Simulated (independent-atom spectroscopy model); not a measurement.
**X-ray reflectivity of La / GaAs**

Calculated: specular X-ray reflectivity by Parratt recursion with Névot-Croce roughness and Henke factors; no beam divergence or background; θ is the grazing angle of incidence, not 2θ. Photon energy 8047.8 eV; layers from the top.

```
layer  density (g/cm³)  thickness (nm)  roughness of its top (nm)
   La             5.35            4.68                        0.6
 GaAs             5.32       substrate                        0.2
```

```csv
θ (°),log₁₀ R
0.1,-0.05
0.15,-0.07
0.2,-0.11
0.25,-0.16
0.3,-0.31
0.35,-1.19
0.4,-1.61
0.45,-1.87
0.5,-2.06
0.55,-2.21
0.6,-2.34
0.65,-2.47
0.7,-2.60
0.75,-2.73
0.8,-2.87
0.85,-3.01
0.9,-3.16
0.95,-3.33
1,-3.50
1.05,-3.68
1.1,-3.87
1.15,-4.06
1.2,-4.23
1.25,-4.37
1.3,-4.47
1.35,-4.52
1.4,-4.55
1.45,-4.57
1.5,-4.59
1.55,-4.62
1.6,-4.67
1.65,-4.73
1.7,-4.81
1.75,-4.91
1.8,-5.03
1.85,-5.17
1.9,-5.34
1.95,-5.54
2,-5.78
2.05,-6.08
```

The reflectivity stays below one half from 0.3° on. Away from its ends the grid shows no minima deeper than 0.02 in log₁₀ R, and log₁₀ R is -6.1 at 2.05°.
